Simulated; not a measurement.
Data:

LaSe:
```cif
data_La4Se4
_chemical_formula_sum 'La4 Se4'
_space_group_name_H-M_alt 'Fm-3m'
_space_group_IT_number 225
_space_group_name_Hall '-F 4 2 3'
_cell_length_a 6.10567
_cell_length_b 6.10567
_cell_length_c 6.10567
_cell_angle_alpha 90.000
_cell_angle_beta 90.000
_cell_angle_gamma 90.000
loop_
_atom_site_label
_atom_site_type_symbol
_atom_site_symmetry_multiplicity
_atom_site_Wyckoff_symbol
_atom_site_fract_x
_atom_site_fract_y
_atom_site_fract_z
_atom_site_occupancy
La1 La 4 a 0.00000 0.00000 0.00000 1
Se1 Se 4 b 0.50000 0.50000 0.50000 1
```
(The calculation used a cell of 2 atoms; values per cell refer to that cell.)

This is the PBE-relaxed structure.

### Question
All from the unnamed program at the PBE level (PAW), unless another level is named. Predict the electronic character.

### Answer
metallic (no gap).

### Question
And the formation energy from the elements (no fitted shifts)?

### Answer
-1993 meV/atom.

### Question
Next, the density of states at the Fermi level?

### Answer
0.74 states/eV per atom (mean over ±0.08 eV).

The workflow started from a Materials Project entry (that database holds measured and hypothetical structures alike); the Crystallography Open Database files this formula in space group No. 225, but the cells were not matched. Whether it is the stable phase at ambient conditions was not checked. Symmetry was held in the PBE relaxation; whether a distortion lowers the energy is not shown. With an odd number of electrons in the cell and no spin polarisation, the count alone makes it a metal. The references are the lowest solids computed at this level, not always the standard phases. Scalar-relativistic: spin–orbit coupling is off unless named, which matters more the heavier the elements.

Potentials: the later of the program's two PAW sets.
